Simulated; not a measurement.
A relaxed structure of Cd. Space group P6₃/mmc (No. 194), AFLOW prototype A_hP4_194_ac (A3', as in La). Level of theory: r2SCAN (plane waves to 500 eV, PAW, scalar-relativistic).

Space group P6₃/mmc (No. 194); a = b = 2.9598 Å, c = 11.6567 Å, α = β = 90.00°, γ = 120.00°

| atom | site | symmetry | x | y | z |
|---|---|---|---|---|---|
| Cd | 2a | -3m. | 0.0000 | 0.0000 | 0.0000 |
| Cd | 2c | -6m2 | 0.3333 | 0.6667 | 0.2500 |

| Quantity | Value |
|---|---|
| Volume per atom | 22.11 Å³ |
| Density | 8.44 g/cm³ |
| Band gap | zero (metallic) |
| Density of states at the Fermi level | about 0.19 states/eV/atom (0.05 eV Fermi–Dirac broadening, 18×18×4 k-mesh) |
| Shortest distances | Cd–Cd 2.96 Å |
| k-mesh | 18×18×4 |

Band energies at high-symmetry points (eV from the Fermi level; labels of this space group; no spin-orbit coupling), from −5 eV up to 2.8 eV:

```csv
point,energies
Γ,-3.67 -3.09
M,-2.20 -1.89 -1.49 -1.28 0.12 0.21 2.14
K,0.37 0.51 0.51 1.25 1.58 1.58 1.90 1.96 1.96
A,-0.36 -0.36
L,-2.03 -2.03 -1.50 -1.50 0.63 0.63 1.60 1.60
H,0.64 0.64 0.78 0.78 0.87 0.87
```

No spin polarisation in the result.

The run could not lose the symmetry of its start, so the end can be a saddle point.

All atoms sit on sites fixed by symmetry, so only the cell could relax.

The relaxed structure here is a generated cell of Cd: the first start was made by placing the elements on the sites of a structure type, and the end was not matched to a known phase here, so it may be hypothetical. A known form of Cd has the same space group; whether the sites agree was not checked.
